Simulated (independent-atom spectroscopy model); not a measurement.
**X-ray reflectivity of Fe / Al₂O₃**

Model calculation of the specular X-ray reflectivity by Parratt recursion with Névot-Croce roughness and Henke factors; no beam divergence or background; θ is the grazing angle of incidence, not 2θ. Photon energy 8047.8 eV; layers from the top.

| layer | density (g/cm³) | thickness (nm) | roughness of its top (nm) |
| --- | --- | --- | --- |
| Fe | 7.17 | 13.5 | 0.22 |
| Al₂O₃ | 3.95 | substrate | 0.42 |

```
θ (°)  log₁₀ R
  0.1    -0.03
 0.15    -0.05
  0.2    -0.07
 0.25    -0.10
  0.3    -0.18
 0.35    -0.32
  0.4    -0.61
 0.45    -1.16
  0.5    -1.75
 0.55    -1.67
  0.6    -1.66
 0.65    -1.85
  0.7    -2.24
 0.75    -2.67
  0.8    -2.62
 0.85    -2.46
  0.9    -2.47
 0.95    -2.65
    1    -2.99
 1.05    -3.33
  1.1    -3.25
 1.15    -3.08
  1.2    -3.05
 1.25    -3.18
  1.3    -3.45
 1.35    -3.77
  1.4    -3.78
 1.45    -3.59
  1.5    -3.52
 1.55    -3.58
  1.6    -3.79
 1.65    -4.08
  1.7    -4.20
 1.75    -4.06
  1.8    -3.94
 1.85    -3.95
  1.9    -4.08
 1.95    -4.32
    2    -4.52
 2.05    -4.46
```

The reflectivity stays below one half from 0.35° on. Away from its ends the grid shows 6 minima deeper than 0.02 in log₁₀ R, and log₁₀ R is -4.5 at 2.05°.
